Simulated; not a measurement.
Mo:
```yaml
crystal:
  lattice:
    - [-1.56472, 1.56472, 1.56472]
    - [1.56472, -1.56472, 1.56472]
    - [1.56472, 1.56472, -1.56472]
  atoms:
    - { symbol: Mo, position: [0.00000, 0.00000, 0.00000] }
```

Relaxed with PBEsol. Special points in fractions of this cell's reciprocal vectors: Γ (0.000, 0.000, 0.000); H (0.500, -0.500, 0.500); N (0.000, 0.000, 0.500); P (0.250, 0.250, 0.250).

Q: List the band energies nearest the Fermi level at these points for PBEsol with spin–orbit coupling (plane waves, PAW).

A: In eV from the Fermi level; about four levels below and three above (degenerate sets whole), none deeper than 8.9 eV; … stands for higher levels left out; points with the same levels are listed once.

```csv
k,below,above
Γ,-1.60 -1.60 -1.60 -1.60 -1.46 -1.46,…
H,-5.77 -5.77 -5.77 -5.77,3.91 3.91 3.91 3.91
N,-5.62 -5.62 -3.66 -3.66,1.51 1.51 1.58 1.58
P,-2.78 -2.78 -2.78 -2.78,2.36 2.36 2.36 2.36
```

Space group Im-3m (bcc (W type)). The PBEsol relaxation kept the symmetry of its start. No spin polarisation was allowed.

Potentials: the earlier of the program's two PAW sets. The files were generated under PBE; for other functionals the program regenerates the frozen cores, and for LDA and PBEsol the local potential too.
